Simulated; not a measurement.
# How far is this Zn₂CdSe₃ from the hull?

Method: DFT PBE, scalar-relativistic, plane waves, PAW. All cells share a 420 eV cutoff and Γ-centred k meshes spaced at most about 0.3 Å⁻¹ (2π included). No spin polarisation.

The zero of energy is the elements' standard structures at the same level; no fitted shifts are applied.

These are static total energies at zero pressure. The reference form of Se is held partly by dispersion forces, which this level lacks.

The competitors are the elements and 9 reference phases of this chemical system (from databases or known types, among them CdSe, CdSe2, Zn3Cd, Zn3CdSe4, Zn4CdSe5, ZnCd3Se4, ZnCdSe2, ZnSe), relaxed at the same level; other known phases may be missing.

The candidate was reached from: Zn and Cd ordered on wurtzite sites.

```
CELL_PARAMETERS angstrom
4.14642 0.00000 0.00000
-2.07321 3.59090 0.00000
0.00000 0.00000 20.59477
ATOMIC_POSITIONS crystal
Zn 0.00000 0.00000 0.15537
Zn 0.00000 0.00000 0.83721
Zn 0.66667 0.33333 0.67796
Zn 0.66667 0.33333 0.99649
Cd 0.00000 0.00000 0.50988
Cd 0.66667 0.33333 0.32798
Se 0.00000 0.00000 0.27575
Se 0.00000 0.00000 0.63958
Se 0.00000 0.00000 0.95808
Se 0.66667 0.33333 0.11736
Se 0.66667 0.33333 0.45723
Se 0.66667 0.33333 0.79885
```

Problem. Where does it stand against these competitors?

Solution. Not stable. Its formation energy is -0.662 eV/atom. The lowest competing mixture at this composition is this:

```
phase      space group             source  share of atoms  ΔE_f (eV/atom)
 CdSe  F-43m (No. 216)  Materials Project          0.3333          -0.633
 ZnSe  F-43m (No. 216)  Materials Project          0.6667          -0.713
```

The mixture lies at -0.686 eV/atom, and the candidate lies 24 meV/atom above it (25 meV/atom from unrounded values). The candidate matches no cell in the subsets of the Crystallography Open Database and the Materials Project at hand. Such a margin is small enough for a metastable phase. Whether it is a true minimum wasn't tested by phonons.
